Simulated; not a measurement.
## RaH2 (AlB2-type structure)

Computed with an electronic-structure code (plane waves, PAW, 600 eV cutoff): PBEsol, scalar-relativistic, no spin polarisation, Γ-centred 8×8×8 mesh, 0.05 eV Gaussian smearing; PAW files: the program's generated set soft_2.

```cif
data_structure
_symmetry_space_group_name_H-M 'P6/mmm'
_symmetry_Int_Tables_number 191
_cell_length_a 4.3650
_cell_length_b 4.3650
_cell_length_c 3.6327
_cell_angle_alpha 90.000
_cell_angle_beta 90.000
_cell_angle_gamma 120.000
_cell_volume 59.94
loop_
_atom_site_label
_atom_site_type_symbol
_atom_site_symmetry_multiplicity
_atom_site_Wyckoff_symbol
_atom_site_fract_x
_atom_site_fract_y
_atom_site_fract_z
_atom_site_occupancy
Ra1 Ra 1 a 0.00000 0.00000 0.00000 1
H1 H 2 d 0.33333 0.66667 0.50000 1
```

The structure was built from a prototype; whether the compound forms in it isn't claimed.

At this volume the pressure is -5.4 GPa, so the search was stopped short, and this level's equilibrium lies at a smaller volume.

The run used a cell of 3 atoms; the mesh refers to it.

| Item | Value |
| --- | --- |
| Volume | 19.98 Å³/atom |

**Question.** Estimate the band gap at this level of theory (PBEsol).

**Answer.** zero (semimetal).

Formal charges Ra²⁺, H⁻ balance and leave closed shells on every ion, yet the run finds no gap: the anions' valence bands overlap the cations' empty bands. Semilocal functionals make gaps too small, by up to about 1 eV in such compounds, so the real crystal may have a narrow gap or be a semimetal.

Spin–orbit coupling, which matters for such heavy elements, is left out.

The PBEsol single point behind this (3 atoms in its input) needed 4.9 s of wall time on 4 threads (processor not recorded). The program was a development build.
